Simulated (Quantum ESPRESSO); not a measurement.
# Quadrupole interaction in BaSr(HI)2 (changed cell)

```
CELL_PARAMETERS angstrom
      4.46523     0.00000     0.00000
      0.00000     4.46523     0.00000
      0.00000     0.00000     9.01612
ATOMIC_POSITIONS crystal
  Sr 0.50000 0.00000 0.84936
  Ba 0.00000 0.50000 0.15297
  H  0.50000 0.50000 0.99145
  H  0.00000 0.00000 0.99145
  I  0.00000 0.50000 0.68647
  I  0.50000 0.00000 0.32829
```
The cell was made here from a computed Materials Project entry: one of 2 Ba replaced by Sr, cell and atoms relaxed (PBE without dispersion, pw.x of a modified build of Quantum ESPRESSO, symmetry kept). The parent is BaHI in P4/nmm; whether this form has been observed was not checked. The swapped cell is a model, not a known phase. Stability against distortions was not tested. The layers lie 3.2 Å apart; this gap hangs on dispersion, and neither it nor the stacking was checked against the measured crystal.

Convention: |Vzz| is the largest principal value, η_Q = (Vxx − Vyy)/Vzz, |C_Q| = |eQVzz/h|. Cores are frozen. Sr, Ba, I had no test against all-electron runs. Spin–orbit coupling is left out, a limit on Ba, I.

Quadrupole moments taken as inputs (sizes, barn, from the tables of PySCF and pymatgen): ⁸⁷Sr 0.305, ¹³⁷Ba 0.245, ²H 0.00286, ¹²⁷I 0.696.

Problem. What do the calculations give at each independent site (field gradients by PBE PAW (JTH datasets; density from pw.x of Quantum ESPRESSO, gradients reconstructed from it by a script), 30 Ha, k-mesh 5×5×3 through Γ)?

Solution. 
```json
[
 {"site": "Sr (atom 1)", "site symmetry": "4mm", "Vzz (10²¹ V/m²)": "3.76", "η_Q": "0.00", "∣C_Q∣ (MHz)": "27.7 (⁸⁷Sr)"},
 {"site": "Ba (atom 2)", "site symmetry": "4mm", "Vzz (10²¹ V/m²)": "4.96", "η_Q": "0.00", "∣C_Q∣ (MHz)": "29.4 (¹³⁷Ba)"},
 {"site": "H (atoms 3, 4)", "site symmetry": "2mm", "Vzz (10²¹ V/m²)": "under 0.2", "η_Q": "–", "∣C_Q∣ (MHz)": "under 0.013 (²H)"},
 {"site": "I1 (atom 5)", "site symmetry": "4mm", "Vzz (10²¹ V/m²)": "-5.50", "η_Q": "0.00", "∣C_Q∣ (MHz)": "92.5 (¹²⁷I)"},
 {"site": "I2 (atom 6)", "site symmetry": "4mm", "Vzz (10²¹ V/m²)": "under 0.2", "η_Q": "–", "∣C_Q∣ (MHz)": "under 3.3 (¹²⁷I)"}
]
```
